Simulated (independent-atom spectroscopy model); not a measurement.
Simulated: angle-resolved photoelectron peak ratio of a uniform film on a substrate, with effective attenuation lengths from TPP-2M inelastic mean free paths (nominal band gaps) corrected for elastic scattering by the single-scattering albedo, Dirac-Hartree-Slater cross sections, magic-angle geometry in the dipole approximation. Angles are from the surface normal. Film La₂O₃ (6.45 g/cm³) on GaN (6.15 g/cm³), photon energy 1253.6 eV, peaks La 3d5/2 (film) and Ga 3p3/2 (substrate).

Attenuation lengths: 0.790 nm for the film peak in the film, 1.74 nm for the substrate peak in the film and 1.76 nm in the substrate.

Problem. The model is R = R∞·[1 − exp(−d/(L_f cos θ))]/exp(−d/(L_s cos θ)), with L_f and L_s the lengths of the film and substrate peaks in the film, and R∞ = 3.296 the ratio of the two bulk signals. How thick is the film?

```csv
emission angle (°),film/substrate ratio
0,98.3
10,104
20,122
30,166
40,277
```

Solution. d = 5.9 nm. At normal emission 1 − exp(−d/L_f) = 0.999 and exp(−d/L_s) = 0.0335, which gives R ≈ 98.3.
